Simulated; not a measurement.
Here is the system:

InAs:
```cif
data_AsIn
_chemical_formula_sum 'In1 As1'
_space_group_name_H-M_alt 'P 1'
_space_group_IT_number 1
_cell_length_a 4.05189
_cell_length_b 4.05189
_cell_length_c 4.03390
_cell_angle_alpha 60.625
_cell_angle_beta 119.375
_cell_angle_gamma 119.274
loop_
_space_group_symop_operation_xyz
  'x, y, z'
loop_
_atom_site_label
_atom_site_type_symbol
_atom_site_fract_x
_atom_site_fract_y
_atom_site_fract_z
_atom_site_occupancy
In1 In 0.50000 0.50000 0.50000 1
As1 As 0.00000 0.00000 0.00000 1
```

This is the PBE-relaxed structure.

### Question
All from the unnamed program at the PBE level (PAW), unless another level is named. Estimate the electronic character.

### Answer
metallic (no gap).

### Question
Next, the formation energy from the elements (no fitted shifts)?

### Answer
-0.040 eV/atom.

### Question
Give the density of states at the Fermi level.

### Answer
0.64 states/eV per atom (mean over ±0.08 eV).

### Question
Give the gap with spin–orbit coupling.

### Answer
none (metallic).

### Question
Give the Z2 indices of the lowest 28 bands (as many as there are electrons) with spin–orbit coupling.

### Answer
0;(000).

Space group C2/m. A made-up cell: these elements were put on the sites of a structure type; neither database checked (COD, Materials Project) lists it. The relaxed cell is a slightly distorted rocksalt structure, the type that InAs takes under pressure. It is not the phase usual at ambient conditions (space group No. 216). The cell lies within 0.08 Å of space group R-3m, so the lower symmetry may be a remainder of the relaxation. The cell keeps a stress of up to 0.2 GPa. Symmetry was held in the PBE relaxation; of distortions, only those at the zone centre were tested. The references are the lowest solids computed at this level, not always the standard phases. Spin–orbit coupling is left out wherever it is not named.

Potentials: the later of the program's two PAW sets.
